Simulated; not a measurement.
Question: CdNi3N (anti-perovskite, Pm-3m) is relaxed with plane-wave PAW PBE. What lattice parameters of the conventional cell result?

Answer: a = 3.856 Å.

Question: Is it a metal or does it have a gap at this level?

Answer: No gap at this level.

The workflow started from an entry of the Crystallography Open Database (COD). Its standing as an ambient phase is unchecked. Symmetry was held in the PBE relaxation; its stability against distortions is not shown here. The workflow began spin-polarised and lost its moments. Scalar-relativistic: spin–orbit coupling is off unless named, which matters more the heavier the elements.

Potentials: the later of the program's two PAW sets.
